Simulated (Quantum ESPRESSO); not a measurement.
Field gradients of LiBH$_{4}$ from the PAW reconstruction of the field gradient on a scalar-relativistic PBE ground state (a modified build of Quantum ESPRESSO, JTH datasets), 30 Ha, k-mesh 7×7×7 through Γ:

```xyz
6
Lattice="0.0000 2.8839 2.8410 2.8410 0.0000 2.8410 2.8410 2.8839 0.0000" Properties=species:S:1:pos:R:3 pbc="T T T"
Li     0.0000     0.0000     0.0000
B      2.8410     2.8839     2.8410
H      2.1391     2.1797     2.1391
H      2.1391     3.5881     3.5430
H      3.5430     3.5881     2.1391
H      3.5430     2.1797     3.5430
```
The cell was made here from a computed Materials Project entry: strained by +1 % along the cube axis and by -0.5 % across it, atoms relaxed (PBE without dispersion, pw.x of Quantum ESPRESSO, symmetry kept). The parent is LiBH4 in F-43m; whether this form has been observed was not checked. Stability against distortions was not tested.

Vzz is the sum of three terms, each taken along its main axis: the smooth valence density, the ions (nucleus and frozen core) with the augmentation charges of all other spheres, and the all-electron minus smooth density in the atom's own sphere. The split hangs on the datasets.  Cores are frozen. Against all-electron runs on small test molecules, this scheme's |Vzz| missed by −3 to +1 % on H.

| site | smooth valence density | ions and other spheres | own sphere | Vzz (a.u.) |
|---|---|---|---|---|
| H (atoms 3, 4, 5, 6) | -0.354 | 0.538 | ? | ? |

Some entries are withheld; supply them.


- H (atoms 3, 4, 5, 6), own sphere: -0.001
- H (atoms 3, 4, 5, 6), Vzz (a.u.): 0.184
